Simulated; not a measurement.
TaP$_{4}$Si$_{2}$:
```yaml
crystal:
  lattice:
    - [3.52116, 0.00000, 0.00000]
    - [-1.76058, 3.04941, 0.00000]
    - [0.00000, 0.00000, 45.00000]
  atoms:
    - { symbol: P, position: [0.33333, 0.66667, 0.39653] }
    - { symbol: Si, position: [0.66667, 0.33333, 0.41812] }
    - { symbol: P, position: [0.66667, 0.33333, 0.46746] }
    - { symbol: Ta, position: [0.00000, 0.00000, 0.50000] }
    - { symbol: P, position: [0.66667, 0.33333, 0.53254] }
    - { symbol: Si, position: [0.66667, 0.33333, 0.58188] }
    - { symbol: P, position: [0.33333, 0.66667, 0.60347] }
```
Free-standing layer in the xy plane with vacuum along z and no interaction between images.

Relaxed with r²SCAN+D4.

Task: All from the unnamed program at the r²SCAN+D4 level (PAW), unless another level is named. Give the electronic character.

Result: metallic.

Task: Predict the gap with spin–orbit coupling.

Result: none.

Task: And the work function?

Result: 5.42 eV.

Space group P-6m2 (MA2Z4 (prismatic core, outer Z over the empty site)-type). The layer was typed in or built on a layer type; whether it exists free-standing was not checked. The cell was relaxed with r²SCAN+D4 under the symmetry of its start; whether a distortion lowers the energy is not shown. The workflow began spin-polarised and lost its moments. The cell computed holds only one Ta atom, so no antiferromagnetic order was within reach. Scalar-relativistic: spin–orbit coupling is off unless named, which matters more the heavier the elements.

Potentials: the later of the program's two PAW sets.
